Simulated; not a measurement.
FeBiO3:
```yaml
crystal:
  lattice:
    - [2.78458, 1.60768, 4.46892]
    - [-2.78458, 1.60768, 4.46892]
    - [0.00000, -3.21536, 4.46892]
  atoms:
    - { symbol: Bi, position: [0.22804, 0.22804, 0.22804] }
    - { symbol: Bi, position: [0.77196, 0.77196, 0.77196] }
    - { symbol: Fe, position: [0.00000, 0.00000, 0.00000] }
    - { symbol: Fe, position: [0.50000, 0.50000, 0.50000] }
    - { symbol: O, position: [0.82910, 0.67323, 0.22565] }
    - { symbol: O, position: [0.22565, 0.82910, 0.67323] }
    - { symbol: O, position: [0.67323, 0.22565, 0.82910] }
    - { symbol: O, position: [0.17090, 0.32677, 0.77435] }
    - { symbol: O, position: [0.77435, 0.17090, 0.32677] }
    - { symbol: O, position: [0.32677, 0.77435, 0.17090] }
```
The run is spin-polarised; directions of the spins, atom by atom: 0 0 ↑ ↓ 0 0 0 0 0 0.

Relaxed with PBEsol. Special points in fractions of this cell's reciprocal vectors: Γ (0.000, 0.000, 0.000); T (0.500, 0.500, 0.500); H2 (0.747, 0.253, 0.500); H0 (0.500, -0.253, 0.253); L (0.500, 0.000, 0.000); S0 (0.376, -0.376, 0.000); S2 (0.624, 0.000, 0.376); F (0.500, 0.000, 0.500).

Question: List the band energies nearest the valence-band maximum at these points for the unnamed program at the PBEsol level (PAW).

Answer: In eV from the valence-band maximum; about four levels below and three above (degenerate sets whole), none deeper than 8.9 eV; points with the same levels are listed once.

| k | below | above |
|---|---|---|
| Γ ↑ | -1.97 -1.73 -0.99 -0.99 | 0.35 0.48 0.48 |
| T ↑ | -1.66 -0.97 -0.39 -0.39 | 0.18 0.47 0.47 |
| H2 ↑ | -1.66 -1.59 -0.94 -0.58 | 0.47 0.68 0.78 |
| L ↑ | -2.07 -1.51 -0.29 0.00 | 0.40 0.48 0.66 |
| S0 ↑ | -1.68 -1.61 -0.90 -0.62 | 0.51 0.71 0.78 |
| F ↑ | -1.95 -1.41 -1.08 -0.92 | 0.39 0.62 0.82 |
| Γ ↓ | -1.93 -1.73 -1.21 -1.21 | 0.43 0.43 0.44 |
| T ↓ | -1.75 -1.15 -0.33 -0.33 | 0.63 0.63 0.69 |
| H2 ↓ | -1.79 -1.53 -1.05 -0.69 | 0.68 0.75 0.78 |
| L ↓ | -2.10 -1.43 -0.49 -0.33 | 0.28 0.54 0.67 |
| S0 ↓ | -1.82 -1.58 -0.91 -0.79 | 0.59 0.70 0.77 |
| F ↓ | -2.01 -1.40 -1.20 -1.02 | 0.60 0.76 0.79 |

Space group R-3. The start of the workflow was typed in or built on a structure type; neither database checked (COD, Materials Project) lists it. It is not the phase usual at ambient conditions (space group No. 161). The cell was relaxed with PBEsol under the symmetry of its start, as lowered by the spin order; whether a distortion lowers the energy is not shown. Spin order of the final state: antiferromagnetic, chosen from 5 collinear starts compared on coarse meshes (ties went to the first, and starts can fall back to one state), not a proven ground state. No Hubbard U is applied. Scalar-relativistic: spin–orbit coupling is off unless named, which matters more the heavier the elements.

Potentials: the later of the program's two PAW sets.
